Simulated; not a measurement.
BN in space group P6_222 (No. 180; B on 3d, N on 3c) at seven volumes, r²SCAN (plane waves, PAW), shape and atoms relaxed at each. One row is withheld.

```
V (Å³/atom)  P (GPa)  gap on the k-mesh (eV)
-----------  -------  ----------------------
5.169              ?                       ?
5.339          27.15                    4.33
5.510          12.60                    4.29
5.680           0.00                    4.24
5.851         -10.93                    4.20
6.021         -20.40                    4.15
6.191         -28.60                    4.10
```

Q: Fit the shown pressures and predict the withheld one.

A: P = (3/2)B₀(x^(7/2) − x^(5/2))[1 + (3/4)(B′ − 4)(x − 1)] with x = (V₀/V)^(2/3). Least squares on the six rows gives V₀ = 5.680 Å³/atom, B₀ = 390 GPa, B′ = 3.74. At V = 5.169, x = 1.0649 and P = 43.84 GPa. The run itself gave 43.95 GPa.

Q: Do the same for the gap.

A: A parabola in y = ln(V/V₀) gives E_g = 4.24 + (-1.5)y + (-2)y² eV; at y = -0.0943 that is 4.37 eV. The run gave 4.38 eV.

A made-up cell: these elements were put on the sites of a structure type; neither database checked (COD, Materials Project) lists it. It is none of the well-known phases of BN: hexagonal (space group No. 194), zinc blende (No. 216) and wurtzite (No. 186). The cell was relaxed with r²SCAN under the symmetry of its start; whether a distortion lowers the energy is not shown. Each atom has four neighbours of the other element, in a stiff three-dimensional network.

Potentials: the later of the program's two PAW sets.
